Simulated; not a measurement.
Y2C:
Space group P-3m1 (No. 164); a = 3.5434 Å, b = 3.5434 Å, c = 6.1942 Å, α = 90.00°, β = 90.00°, γ = 120.00°

```tsv
atom	site	symmetry	x	y	z
C	1a	-3m.	0.0000	0.0000	0.0000
Y	2d	3m.	0.3333	0.6667	0.2164
```

This is the PBEsol-relaxed structure.

Problem. All from PBEsol in a plane-wave PAW code, unless another level is named. Predict the bulk modulus (Birch–Murnaghan fit).

Solution. 550 kbar.

Problem. What about the highest zone-centre frequency?

Solution. 402 cm⁻¹.

A made-up cell: these elements were put on the sites of a structure type; neither database checked (COD, Materials Project) lists it. COD files the formula under space group No. 166, so this cell is another polymorph or a model. Whether it is the stable phase at ambient conditions was not checked. The cell was relaxed with PBEsol under the symmetry of its start; of distortions, only those at the zone centre were tested. No spin polarisation was allowed. As this level gives no gap, phonon frequencies hold no LO–TO term and depend on the k-mesh and smearing (Fermi–Dirac, 0.1 eV here).

Potentials: the earlier of the program's two PAW sets. The files were generated under PBE; for other functionals the program regenerates the frozen cores, and for LDA and PBEsol the local potential too.
